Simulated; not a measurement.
**EuIO: relaxation**

Run with:

```bash
dft run input.yaml --threads 2 --pin off --max-ram 4096MiB --backend cpu --events-out ev --progress --plain --runs-dir out
```

input.yaml:

```yaml
crystal:
  lattice:
    - [4.197277, -0.029762, 0.056919]
    - [-0.029762, 4.124391, -0.001012]
    - [0.096118, -0.001708, 7.135101]
  atoms:
    - { symbol: O, position: [0.00246, 0.999246, 0.993878] }
    - { symbol: O, position: [0.516455, 0.480121, 0.012997] }
    - { symbol: Eu, position: [0.9899, 0.504197, 0.151368] }
    - { symbol: Eu, position: [0.521323, 0.003529, 0.856054] }
    - { symbol: I, position: [0.014292, 0.557875, 0.640015] }
    - { symbol: I, position: [0.470839, 0.939758, 0.374105] }
kpoints:
  mp_grid: { grid: [4, 5, 3], shift: [0.0, 0.0, 0.0] }
magnetization:
  spin_polarized: true
scf:
  occupations: { method: fermi_dirac }
  lower_state_search: "off"
hamiltonian:
  pseudopotentials: { kind: paw }
  xc: pbe
basis:
  ecutwfc: 420
  fft_grid_basis: typed
relax:
  max_steps: 80
  cell: { p_target: 0.0 }
output:
  forces: true
  stress: true
  eigenvalues: true
  populations: true
  elf: true
  write_potential: true
  volumetric_format: npy
  dos:
    e_range: [-12, 8]
    de: 0.05
    projected: { site_lists: { Eu: [Eu], I: [I], O: [O] } }
  bader: false
checkpoint:
  read: saved_state
```

Origin of the cell: a cell with some sites substituted, so it need not be a known compound.

The smearing width isn't typed, so it takes its default of 0.1 eV.

The saved state is a converged single point of the same cell, with its larger moments on Eu3 up, Eu4 up.

Steps («new basis» is an SCF on plane waves selected anew at the same cell):

```tsv
step	ΔF (meV/atom)	max force component (eV/Å)	P (GPa)	volume (Å³)	SCF iterations	step was
1	0.0	1.477	8.33	123.49	12	accepted
2	-124.6	0.271	1.68	133.58	18	accepted
3	-154.1	0.172	0.76	137.48	17	accepted
4	-172.9	0.067	0.63	140.10	18	accepted
5	-175.4	0.094	-0.77	143.89	17	accepted
6	-177.1	0.003	0.11	141.80	12	accepted
7	-177.1	0.002	0.00	142.07	12	accepted
8	-201.3	0.005	1.27	142.07	18	new basis
9	-214.2	0.040	0.76	145.85	16	accepted
10	-222.3	0.031	0.35	150.63	15	accepted
11	-223.8	0.027	0.08	153.91	18	accepted
12	-223.9	0.036	0.02	153.87	16	accepted
13	-224.0	0.002	0.00	153.93	11	accepted
14	-232.0	0.003	0.25	153.93	17	new basis
15	-234.0	0.011	0.13	156.91	16	accepted
16	-233.9	0.017	-0.03	162.53	21	accepted
17	-234.0	0.015	-0.03	162.20	17	accepted
18	-234.1	0.001	0.00	162.01	16	accepted
19	-236.8	0.001	0.04	162.01	26	new basis
20	-236.7	0.004	0.03	164.08	16	accepted
21	-236.4	0.001	-0.01	166.10	19	accepted
22	-236.4	0.000	0.00	166.28	19	accepted
23	-237.3	0.000	0.01	166.28	22	new basis
24	-237.2	0.002	0.01	167.60	22	accepted
25	-237.1	0.005	0.00	168.14	23	accepted
26	-237.4	0.005	0.00	168.14	19	new basis
```

Before:

Space group P1 (No. 1); the run's cell has a = 4.198 Å, b = 4.124 Å, c = 7.136 Å, α = 90.03°, β = 88.45°, γ = 90.82°. Shortest distances: Eu–O 2.24 Å, O–O 2.87 Å, I–I 3.08 Å, I–O 3.11 Å, Eu–I 3.15 Å, Eu–Eu 3.56 Å.

The relaxed structure.

Space group P4/nmm (No. 129); the run's cell has a = 4.030 Å, b = 4.038 Å, c = 10.331 Å, α = 90.00°, β = 89.98°, γ = 90.00°. Shortest distances: Eu–O 2.31 Å, O–O 2.85 Å, Eu–I 3.48 Å.

```
CELL_PARAMETERS angstrom
4.03047 -0.00003 0.01217
0.00003 4.03800 -0.00006
-0.02710 0.00057 10.33082
ATOMIC_POSITIONS crystal
O 0.00264 0.99757 0.00490
O 0.50245 0.49734 0.00457
Eu 0.00235 0.49755 0.11390
Eu 0.50274 0.99736 0.89557
I 0.00294 0.49739 0.70253
I 0.50215 0.99752 0.30694
```

| Property | Result |
| --- | --- |
| Free energy lowered by | 237.4 meV/atom |
| Volume change | 36.16 % |
| Final pressure | 0.00 GPa |
| Relaxation steps listed | 26 |
| Formation energy (elements under the same functional, gases as molecules, uncorrected) | -2.265 eV/atom |
| Gap on the mesh | none (metal) |
| Site moments at the end (small spheres, which read low) | Eu3 +6.1, Eu4 +6.1 μB |
| Total moment | 12.06 μB |

Caveats: f shells without a U or exact exchange are poorly placed; no dispersion correction, so spacings can come out too large where layers or molecules are weakly bound; no spin-orbit coupling, though heavy elements are present; the k mesh is coarse if the cell is a metal; the magnetic state was chosen at the start cell and may not be the lowest after relaxing.

It ran for 980 s of wall time on 2 CPU thread(s) of a shared host, from a saved density.
